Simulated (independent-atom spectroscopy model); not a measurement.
Simulated ion backscattering from a thin film (Rutherford cross sections with L'Ecuyer screening, mean atomic weights, no energy loss or resonances); ideal resolution, and atoms about as light as the ion give no peak. Conditions: 1.5 MeV ⁴He ions, scattering angle 170°.

Question: Every element of the compound shows at least one peak. Which elements are present, and in what ratio?

```
energy (keV)  relative intensity
         895                28.1
        1128                86.2
        1144               100.0
```

In this model the signal per atom, relative to the largest, is 0.281 for the peak at 895, 0.862 for the peak at 1128, 1.00 for the peak at 1144.

Answer: FeNiP. Assignments: 895 P, 1128 Fe, 1144 Ni. Intensity over signal per atom gives P 28.1/0.281 ≈ 100, Fe 86.2/0.862 ≈ 100, Ni 100.0/1.00 ≈ 100, in the ratio 1 : 1 : 1.
